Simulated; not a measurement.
**Which functional gives which lattice for BiO2?**

Starting cell:

```cif
data_structure
_symmetry_space_group_name_H-M 'P4_2/mnm'
_symmetry_Int_Tables_number 136
_cell_length_a 5.1093
_cell_length_b 5.1093
_cell_length_c 3.5381
_cell_angle_alpha 90.000
_cell_angle_beta 90.000
_cell_angle_gamma 90.000
_cell_volume 92.36
loop_
_atom_site_label
_atom_site_type_symbol
_atom_site_symmetry_multiplicity
_atom_site_Wyckoff_symbol
_atom_site_fract_x
_atom_site_fract_y
_atom_site_fract_z
_atom_site_occupancy
Bi1 Bi 2 b 0.50000 0.50000 0.00000 1
O1 O 4 f 0.69339 0.30661 0.50000 1
```

Plane waves and PAW, scalar-relativistic (no spin–orbit coupling), 6×6×6 k-mesh. No spin polarisation. In the setting of the table the starting cell (space group P4_2/mnm) has 5.109 × 5.109 × 3.538 Å. Each functional was followed to zero pressure with shape and atoms relaxed, then fitted over four more volumes within ±4 % of it.

Task: What cell, stiffness and gap does each give?

Result: 
| functional | V0 (Å³/atom) | cell | B0 (GPa) | B′ from the pressures | gap on the mesh | cutoff (eV) |
| --- | --- | --- | --- | --- | --- | --- |
| RPBE | 16.32 | 5.231 × 5.231 × 3.577 Å | 106 | 5.3 | zero (metallic on this mesh) | 420 |
| PBE + D4 | 15.52 | 5.121 × 5.121 × 3.546 Å | 126 | 4.9 | zero (metallic on this mesh) | 420 |
| r2SCAN + D4 | 15.21 | 5.095 × 5.095 × 3.520 Å | 140 | 4.9 | zero (metallic on this mesh) | 500 |

The volumes span 7.3 %, from r2SCAN + D4 to RPBE, and the stiffness falls as the cell grows.

Caveats: the structure was taken from the Materials Project database, whose cells are computed, and wasn't matched to a measured crystal.

Points behind the fit for PBE + D4:

| V (Å³/atom) | E − Emin (meV/atom) | P (GPa) |
| --- | --- | --- |
| 14.881 | 11.08 | 5.83 |
| 15.191 | 2.84 | 2.80 |
| 15.501 | 0.00 | 0.11 |
| 15.811 | 2.20 | -2.28 |
| 16.121 | 8.69 | -4.39 |

Run times: 18 of the runs behind this (inputs of 6 atoms) needed 4.4 to 20 s of wall time each (median 8.7 s), on 4 threads of Arm Neoverse V1. Launch command: `dft run input.yaml --threads 4 --pin off --max-ram 8192MiB --backend cpu --events-out ev --progress --plain --runs-dir out`. The hosts were shared, so the times are rough. The program was a development build.
